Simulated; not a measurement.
**YIn: what symmetry allows forces and stress to be**

```
Y In
1.0
     3.73234    0.00000    0.00000
     0.00000    3.73234    0.00000
     0.00000    0.00000    4.29400
Y In
1 1
Direct
  0.00000 0.00000 0.99285
  0.50000 0.50000 0.50715
```

The calculation used DFT PBEsol, scalar-relativistic, plane waves, PAW.

Settings: cutoff 420 eV, Γ-centred mesh 10×10×8 on the computed 2-atom cell, Gaussian smearing of 0.10 eV; no spin polarisation.

This distorted cell has space group P4mm, with 8 operations.

Task: Without a calculation: in which directions can each atom feel a force?

Result: A force must be left unchanged by every operation that keeps its atom in place, so it lies in the space that those operations leave fixed. Atoms that the group maps onto each other feel forces of one size.
```csv
atom,site symmetry,operations at the site,equivalent to atom,allowed force (Cartesian)
Y1,4mm,8,1,"along (0.00, 0.00, 1.00)"
In2,4mm,8,2,"along (0.00, 0.00, 1.00)"
```

That leaves 2 independent force components of 6, tied by 1 condition that the forces sum to zero, so 1 remains. A relaxation in this cell that keeps the symmetry moves the atoms in these directions alone.

Task: And the stress tensor?

Result: It must be invariant under the point group, which leaves 2 independent components: yz, xz, xy vanish; xx = yy.

Task: Do the computed values obey this?

Result: Yes. Forces (eV/Å):
```
Y1   0.000  0.000  0.101
In2  0.000  0.000 -0.101
```

Stress (GPa, compression positive, xx yy zz yz xz xy): -7.28 -7.28 -7.32 0.00 0.00 0.00. The program imposes the same operations on density, forces and stress, so this confirms the analysis and is no independent test of the calculation.

Timing: the PBEsol single point behind this (2 atoms in its input) took 9.9 s (wall time) on one thread (processor not recorded). The program was a development build.
